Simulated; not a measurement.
Zr:
```yaml
crystal:
  lattice:
    - [-1.78725, 1.78725, 1.78725]
    - [1.78725, -1.78725, 1.78725]
    - [1.78725, 1.78725, -1.78725]
  atoms:
    - { symbol: Zr, position: [0.00000, 0.00000, 0.00000] }
```

Relaxed with PBE. Special points in fractions of this cell's reciprocal vectors: Γ (0.000, 0.000, 0.000); H (0.500, -0.500, 0.500); N (0.000, 0.000, 0.500); P (0.250, 0.250, 0.250).

**Question.** List the band energies nearest the Fermi level at these points for the unnamed program at the PBE level (PAW).

**Answer.** In eV from the Fermi level; about four levels below and three above (degenerate sets whole), none deeper than 8.9 eV; points with the same levels are listed once.

| k | below | above |
|---|---|---|
| Γ | -5.39 | 1.14 1.14 1.14 |
| H | -2.61 -2.61 | 5.76 5.76 5.76 |
| N | -2.83 -0.69 | 1.68 3.66 4.34 |
| P | -0.53 -0.53 -0.53 | 4.47 4.47 7.63 |

Space group Im-3m (bcc (W type)). This is a known high-temperature phase of the composition, computed here at zero pressure and temperature. Symmetry was held in the PBE relaxation. At this level the phase is mechanically unstable. No spin polarisation was allowed. Scalar-relativistic: spin–orbit coupling is off unless named, which matters more the heavier the elements.

Potentials: the later of the program's two PAW sets.
